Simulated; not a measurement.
One crystal and one scan (frozen-phonon scan) at two levels, PBE (plane waves to 420 eV, PAW, scalar-relativistic) and PBEsol (plane waves to 420 eV, PAW, scalar-relativistic), each from its own relaxed cell and on its own mesh.

The crystal is hypothetical Sc (diamond); a phonon pattern at X = (0.5, 0.5, 0.0) is frozen into a 4-atom cell, Q being the largest atomic displacement.

Sc is run without spin polarisation. Sc was placed on the diamond prototype; in this space group it isn't among the measured cells at hand, so it is a hypothetical phase, unless it forms under other conditions; the measured ambient cells at hand have space group No. 194. Sc was relaxed with its symmetry unable to fall. With partly filled bands, energies and forces of such displacements shift with the k mesh and the smearing. Both scans cover Q from -0.660 to 0.660 Å.

```json
[
 {"quantity": "Lattice constant a (Å)", "run 1": "6.258", "run 2": "6.499"},
 {"quantity": "Energy at Q = 0.660 Å (meV/cell)", "run 1": "-3174", "run 2": "-2816"},
 {"quantity": "Harmonic wavenumber from the curvature (finite differences) (cm⁻¹ (negative: imaginary))", "run 1": "-163", "run 2": "-157"}
]
```

Q: Which run is which level?

A: Run 2 is PBE, run 1 is PBEsol. PBE gives the higher value for: lattice constant a; energy at Q = 0.660 Å; harmonic wavenumber from the curvature. Both give the same space group of the distorted cell: P2_12_12_1 (No. 19), lowered from Fd-3m.

(For displaced atoms, the force is minus the slope of the energy, and its curvature is a force constant, which sets phonon frequencies.)
